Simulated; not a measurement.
### Question
Each is relaxed and computed with r²SCAN in a plane-wave PAW code. Which is the only one with a gap?
A) SiGe, NiAs type
B) GaSb, NiAs type
C) ZnS, NiAs type
D) InP, NiAs type

### Answer
C, ZnS, NiAs type. ZnS: gap 0.82 eV (indirect); InP: metal; GaSb: metal; SiGe: metal. Constructed cells (a structure type filled with these elements, in neither database checked): SiGe, NiAs type. Typed or built starts, not in the databases checked: ZnS, NiAs type; InP, NiAs type; GaSb, NiAs type. Not the usual ambient phase: ZnS, NiAs type; InP, NiAs type; GaSb, NiAs type. All cells were relaxed under the symmetry of their starts (and spin orders); stability against distortions was not tested throughout. Spin–orbit coupling is left out wherever it is not named.

Potentials: the earlier of the program's two PAW sets. The files were generated under PBE; for other functionals the program regenerates the frozen cores, and for LDA and PBEsol the local potential too.
